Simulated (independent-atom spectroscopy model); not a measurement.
# Yb₂Fe₁₂P₇: electron backscattering and penetration

Material: Yb₂Fe₁₂P₇, density 8.142 g/cm³ (from a DFT-relaxed cell). Monte Carlo simulation with 6000 electron tracks, free-atom Dirac elastic cross sections and the Joy-Luo stopping power; no straggling, secondaries or channelling.

Beam tilt 0° from the normal.

| beam (keV) | backscatter coefficient | mean exit energy / beam energy | depth holding 99 % of tracks (nm) | median deposition depth (nm) | radius holding 90 % of exits (nm) |
| --- | --- | --- | --- | --- | --- |
| 5 | 0.31 | 0.70 | 120 | 38 | 62 |
| 25 | 0.33 | 0.70 | 1600 | 510 | 920 |
| 30 | 0.32 | 0.70 | 2200 | 690 | 1300 |

Run: 2.0 s of CPU time on 1 thread of Intel(R) Xeon(R) Processor @ 2.60GHz (shared host), peak memory 0.87 GiB.
